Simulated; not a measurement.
Input file for the program:

Input:
```yaml
crystal:
  lattice:
    - [2.7150358945, 0.0, 0.0]
    - [-1.3575179472, 2.3512900568, 0.0]
    - [0.0, 0.0, 6.4708058234]
  atoms:
    - { symbol: Co, position: [0.0, 0.0, 0.9932860023], spin: 0.84 }
    - { symbol: Pt, position: [0.3333333333, 0.6666666667, 0.3255453419], spin: 0.03 }
    - { symbol: W, position: [0.6666666667, 0.3333333333, 0.6811686558], spin: -0.11 }
kpoints:
  mp_grid: { grid: [17, 17, 7] }
  band_path:
    path:
      - [[0.0, 0.0, 0.0], [0.5, 0.0, 0.0], [0.3333333333, 0.3333333333, 0.0], [0.0, 0.0, 0.0], [0.0, 0.0, 0.5], [0.5, 0.0, 0.5], [0.3333333333, 0.3333333333, 0.5], [0.0, 0.0, 0.5]]  # Γ-M-K-Γ-A-L-H-A
      - [[0.5, 0.0, 0.5], [0.5, 0.0, 0.0]]  # L-M
      - [[0.3333333333, 0.3333333333, 0.5], [0.3333333333, 0.3333333333, 0.0]]  # H-K
    npoints: 12
basis: { xc_grid: 2 }
hamiltonian:
  xc: pbesol
  pseudopotentials: { paw: { folder: ./paw }, kind: paw }
magnetization: { spin_polarized: true }
scf:
  n_extra_bands: 8
  convergence: { dr2_threshold: 0.0000000001 }
  occupations: { method: gaussian, width: 0.1 }
checkpoint: { write: metal.run }
output:
  forces: true
  stress: true
  eigenvalues: true
  cutoff_correction: 700 eV
  dos:
    e_range: [-15.0, 12.0]
    de: 0.05
    nscf_kmesh: { grid: [26, 26, 10] }
    projected: { site_lists: { cell: [Co, Pt, W] } }
```

Output (shortened):

```
Pseudopotential: Co, paw, valence charge 17
Pseudopotential: Pt, paw, valence charge 18
Pseudopotential: W, paw, valence charge 14
Functional definition: PBEsol
Crystal: 3 atoms, lattice volume = 41.309 Å³
Basis set: ecut = 420 eV, 807 PW (Γ), exchange–correlation on 40×40×90 points (8 copies of the dense FFT grid, shifted against one another)
Bands: 33, of which v1, the nominal top of the filled ones, is band 25 counted from 1 (24 counted from 0)
Symmetry: 6 space group operations
Space group: P3m1 (ITA 156), of the structure as read, at distance tolerance 3.5e-5 Å
k-points: 204 of 2023 (time reversal used)
Starting moments: Σ|m| = 0.98 μB on 3 of 3 sites
SCF iter   1: F=—  HF=-27735.927951 eV  |F-HF|=—  |Δ(HF+E_count)|=         —  Δρ=5.50e-2 (↑4.84e-2 ↓5.50e-2)  dr2=9.27e0  dr2_m=7.63e-2  M=0.821 μB ∫|m|=0.999 μB  β_m=0.30  ethr=3.10e-3  ⟨swp⟩=5.1  Hψ=47125  notcnv=0  defer=165
Mixer restart at iter 1: flushing history
preconditioner: auto → Kerker (q_TF=auto, 2.807 Å⁻¹)
spin=Collinear: Kerker preconditioning applied to the charge; magnetization (m = ρ↑ − ρ↓) channel mixes plain (no charge-response kernel on spin).
SCF iter   2: F=—  HF=-27735.507540 eV  |F-HF|=—  |Δ(HF+E_count)|=   4.20e-1  Δρ=4.16e-2 (↑4.16e-2 ↓3.57e-2)  dr2=6.62e0  dr2_m=4.43e-2  M=0.812 μB ∫|m|=1.014 μB  β_m=0.56  ethr=3.10e-3  ⟨swp⟩=2.5  Hψ=21376  notcnv=0  defer=1074
SCF iter   3: F=—  HF=-27736.046602 eV  |F-HF|=—  |Δ(HF+E_count)|=   5.39e-1  Δρ=1.84e-2 (↑1.84e-2 ↓1.57e-2)  dr2=1.72e0  dr2_m=1.49e-2  M=0.696 μB ∫|m|=0.921 μB  β_m=0.60  ethr=3.10e-3  ⟨swp⟩=2.8  Hψ=22038  notcnv=0  defer=1079
SCF iter   4: F=—  HF=-27735.765946 eV  |F-HF|=—  |Δ(HF+E_count)|=   2.81e-1  Δρ=2.05e-2 (↑1.08e-2 ↓2.05e-2)  dr2=8.10e-1  dr2_m=1.24e-2  M=0.631 μB ∫|m|=0.885 μB  β_m=0.68  ethr=3.10e-3  ⟨swp⟩=2.1  Hψ=18993  notcnv=0  defer=1055
SCF iter   5: F=—  HF=-27735.750440 eV  |F-HF|=—  |Δ(HF+E_count)|=   1.55e-2  Δρ=1.10e-2 (↑4.97e-3 ↓1.10e-2)  dr2=6.08e-2  dr2_m=4.55e-3  M=0.634 μB ∫|m|=0.899 μB  β_m=0.84  ethr=1.65e-3  ⟨swp⟩=2.4  Hψ=19541  notcnv=0  defer=1064
SCF iter   6: F=—  HF=-27735.766092 eV  |F-HF|=—  |Δ(HF+E_count)|=   1.57e-2  Δρ=6.80e-3 (↑1.58e-3 ↓6.80e-3)  dr2=1.95e-2  dr2_m=3.56e-3  M=0.680 μB ∫|m|=0.964 μB  β_m=0.92  ethr=1.24e-4  ⟨swp⟩=2.0  Hψ=19384  notcnv=0  defer=1064
SCF iter   7: F=—  HF=-27735.769941 eV  |F-HF|=—  |Δ(HF+E_count)|=   3.85e-3  Δρ=1.64e-3 (↑1.04e-3 ↓1.64e-3)  dr2=7.67e-4  dr2_m=5.73e-4  M=0.709 μB ∫|m|=1.009 μB  β_m=0.96  ethr=3.99e-5  ⟨swp⟩=2.0  Hψ=16753  notcnv=0  defer=1068
SCF iter   8: F=—  HF=-27735.770102 eV  |F-HF|=—  |Δ(HF+E_count)|=   1.61e-4  Δρ=1.01e-3 (↑1.01e-3 ↓6.83e-4)  dr2=1.30e-3  dr2_m=1.19e-5  M=0.716 μB ∫|m|=1.022 μB  β_m=0.98  ethr=1.56e-6  ⟨swp⟩=2.0  Hψ=20344  notcnv=0  defer=1068
SCF iter  18: F=-27735.770036 eV  HF=-27735.770036 eV  |F-HF|=4.73e-11  |Δ(HF+E_count)|=  3.64e-12  Δρ=1.45e-7 (↑1.04e-7 ↓1.45e-7)  dr2=3.35e-11  dr2_m=1.97e-13  M=0.720 μB ∫|m|=1.027 μB  ethr=1.00e-12  ⟨swp⟩=8.4  Hψ=47891  notcnv=0
SCF 1 converged in 18 iterations: F = -27735.770036 eV  dr2 = 3.35e-11
NSCF: frozen V_eff on 111 k-points
NSCF: frozen V_eff on 644 k-points
SCF converged after 18 iterations
Magnetization: 0.7197 μB (24.8598 up, 24.1402 down)
Absolute magnetization: 1.0281 μB (∫|ρ↑−ρ↓|, with the PAW one-centre terms)
Spin contamination: 0.0684 ħ² per cell (⟨S²⟩ above its minimum at these occupations)
Per-site moments (μB) at R_I (Å): [(0.8367315192954163, 1.0545914925807922), (0.028106828756356336, 1.0975584282436726), (-0.07026621606865649, 1.0545914925807922)]
Free energy (F): -27735.770036 eV
Harris-Foulkes:  -27735.770036 eV  (|F-HF|=4.73e-11)
Internal energy: -27735.755506 eV  (E = F + TS)
E sigma→0 (E₀):  -27735.762771 eV
Entropy (-TS):   -0.014529 eV (-4.843 meV/atom)
Estimated correction to a cutoff of 700 eV: -0.006055 eV
Fermi energy:    21.943562 eV
--- Per-component energies (eV) ---
  E_band       = -435.599050
  E_kinetic    = 1314.130751
  E_local      = -4903.656771  (includes V_loc(G=0)·N_el)
  E_nonlocal   = 621.006572
  E_hartree    = 2097.694224
  E_xc         = -589.911357
  E_vxc        = -622.166107  (∫ρ·V_xc dr)
  E_paw        = -19336.942501  (= ΣΔE_a)
  E_vpaw       = -1040.302941  (= ΣTr[D̂ρ^β])
  E_aug_tail   = 0.001280  (compensation charges beyond the density's cutoff)
  E_ewald      = -6938.775013
  E_core_change = 0.697309  (= ΣΔE_core)
  E_smearing   = -0.014529  (= −TS)
  E_closure    = 0.000000  (closes the sum)
  Σ components = -27735.770036   (vs F -27735.770036, Δ=0.00e0)
  [band-id]    e_kinetic+e_local+e_nonlocal+2·e_hartree+e_vxc+e_vpaw+e_augmentation_tail = -435.598769   (vs E_band -435.599050, Δ=2.81e-4)
--- Forces (eV/Å), atoms counted from 1 ---
  atom   1  Co     0.00000000     0.00000000    -0.00002157
  atom   2  Pt     0.00000000     0.00000000    -0.00002145
  atom   3  W      0.00000000     0.00000000     0.00004542
  max |Σ_I F_I| component: 2.40e-6 eV/Å
--- Stress (GPa, compression-positive) ---
       -0.001105       0.000000       0.000000
        0.000000      -0.001105       0.000000
        0.000000       0.000000       0.000341
  P = ⅓ Tr σ = -0.0006 GPa (-0.006 kbar)
--- Band table (eV; the first three rows and the last of 408) ---
  k-point 0 ↑: bands = ["-77.1202", "-73.0577", "-51.8987", "-36.4444", "-36.4444", "-36.4385", "-31.2763", "-30.9850", "-30.9850", "-16.2753", "-15.3983", "-15.3983", "11.9182", "14.3339", "16.2429", "17.9422", "17.9422", "18.6508", "19.5060", "19.5060", …
  k-point 1 ↑: bands = ["-77.1202", "-73.0577", "-51.8987", "-36.4444", "-36.4444", "-36.4385", "-31.2762", "-30.9850", "-30.9850", "-16.2754", "-15.3983", "-15.3983", "11.9962", "14.2625", "16.1019", "17.9429", "17.9429", "18.4912", "19.5271", "19.5271", …
  k-point 2 ↑: bands = ["-77.1202", "-73.0577", "-51.8987", "-36.4444", "-36.4444", "-36.4385", "-31.2762", "-30.9850", "-30.9850", "-16.2756", "-15.3983", "-15.3983", "12.2048", "14.0506", "15.8251", "17.9441", "17.9441", "18.3491", "19.5815", "19.5815", …
  k-point 203 ↓: bands = ["-77.0680", "-72.0533", "-51.7848", "-35.6791", "-35.4429", "-35.4303", "-31.3084", "-31.2524", "-31.1886", "-16.5111", "-16.3382", "-16.0923", "16.4865", "16.7453", "17.1095", "17.2248", "17.5655", "18.6578", "19.0722", "19.6281", …
```

Cost: around 5 core-minutes (rough) on shared cores.

The start of the workflow was typed in or built on a structure type; neither database checked (COD, Materials Project) lists it. Its standing as an ambient phase is unchecked. The cell was relaxed with PBEsol under the symmetry of its start; whether a distortion lowers the energy is not shown. Magnetic state: ferromagnetic, the only order run, not a proven ground state. Spin–orbit coupling is left out wherever it is not named.

Potentials: the earlier of the program's two PAW sets. The files were generated under PBE; for other functionals the program regenerates the frozen cores, and for LDA and PBEsol the local potential too.

The program is a plane-wave DFT code.
